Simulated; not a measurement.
Rb$_{2}$NaPdF$_{6}$ in space group I4/mmm (No. 139; Pearson symbol tI20) at seven volumes, r²SCAN in a plane-wave PAW code, shape and atoms relaxed at each. One row is withheld.

```json
[
 {"V (Å³/atom)": "14.215", "P (GPa)": "5.68", "gap on the k-mesh (eV)": "0.88"},
 {"V (Å³/atom)": "14.684", "P (GPa)": "3.40", "gap on the k-mesh (eV)": "0.90"},
 {"V (Å³/atom)": "15.153", "P (GPa)": "1.54", "gap on the k-mesh (eV)": "0.92"},
 {"V (Å³/atom)": "15.621", "P (GPa)": "0.00", "gap on the k-mesh (eV)": "0.94"},
 {"V (Å³/atom)": "16.090", "P (GPa)": "?", "gap on the k-mesh (eV)": "?"},
 {"V (Å³/atom)": "16.558", "P (GPa)": "-2.27", "gap on the k-mesh (eV)": "0.99"},
 {"V (Å³/atom)": "17.027", "P (GPa)": "-3.09", "gap on the k-mesh (eV)": "1.01"}
]
```

Fit the shown pressures and predict the withheld one.

P = (3/2)B₀(x^(7/2) − x^(5/2))[1 + (3/4)(B′ − 4)(x − 1)] with x = (V₀/V)^(2/3). Least squares on the six rows gives V₀ = 15.623 Å³/atom, B₀ = 46.0 GPa, B′ = 5.70. At V = 16.090, x = 0.9806 and P = -1.25 GPa. The run itself gave -1.24 GPa.

Do the same for the gap.

A parabola in y = ln(V/V₀) gives E_g = 0.94 + (0.7)y + (1)y² eV; at y = 0.0295 that is 0.96 eV. The run gave 0.96 eV.

The workflow started from a Materials Project entry (that database holds measured and hypothetical structures alike); the Crystallography Open Database copy checked does not list it. Its standing as an ambient phase is unchecked. Symmetry was held in the r²SCAN relaxation; whether a distortion lowers the energy is not shown. Magnetic state: ferromagnetic, chosen from 4 collinear starts compared on coarse meshes (ties went to the first, and starts can fall back to one state), not a proven ground state. Other orbital occupations within this spin state were not tried. No Hubbard U is applied. Spin–orbit coupling is left out wherever it is not named.

Potentials: the later of the program's two PAW sets.
